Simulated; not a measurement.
TaGeO3:
```xyz
5
Lattice="4.0760 0.0000 0.0000 0.0000 4.0760 0.0000 0.0000 0.0000 3.9342" Properties=species:S:1:pos:R:3 pbc="T T T"
Ta     2.0380     2.0380     2.0534
Ge     0.0000     0.0000     0.8007
O      0.0000     2.0380     1.8843
O      2.0380     0.0000     1.8843
O      2.0380     2.0380     0.0269
```

Relaxed with r²SCAN. Special points in fractions of this cell's reciprocal vectors: Γ (0.000, 0.000, 0.000); X (0.000, 0.500, 0.000); M (0.500, 0.500, 0.000); Z (0.000, 0.000, 0.500); R (0.000, 0.500, 0.500); A (0.500, 0.500, 0.500).

**Question.** List the band energies nearest the Fermi level at these points for DFT-r²SCAN with PAW potentials.

**Answer.** In eV from the Fermi level; about four levels below and three above (degenerate sets whole), none deeper than 8.9 eV; points with the same levels are listed once.

```csv
k,below,above
Γ,-4.61 -1.08 -0.40 -0.40,0.86 3.38 3.59 3.59
X,-4.85 -4.84 -3.61 -0.24,0.54 1.22 1.44
M,-5.68 -5.68 -5.18 -5.03 -4.58,1.49 1.49 1.59 1.59
Z,-5.47 -5.47 -4.32 -1.26 -0.96,2.11 2.11 3.29 3.29
R,-6.61 -5.65 -4.45 -4.03,0.87 1.23 1.98
A,-6.08 -5.01 -4.12 -4.12,1.74 2.24 2.24
```

Space group P4mm. The start of the workflow was typed in or built on a structure type; neither database checked (COD, Materials Project) lists it. Whether it is the stable phase at ambient conditions was not checked. The cell was relaxed with r²SCAN under the symmetry of its start; whether a distortion lowers the energy is not shown. No spin polarisation was allowed. With an odd number of electrons in the cell and no spin polarisation, the count alone makes it a metal. Scalar-relativistic: spin–orbit coupling is off unless named, which matters more the heavier the elements.

Potentials: the earlier of the program's two PAW sets. The files were generated under PBE; for other functionals the program regenerates the frozen cores, and for LDA and PBEsol the local potential too.
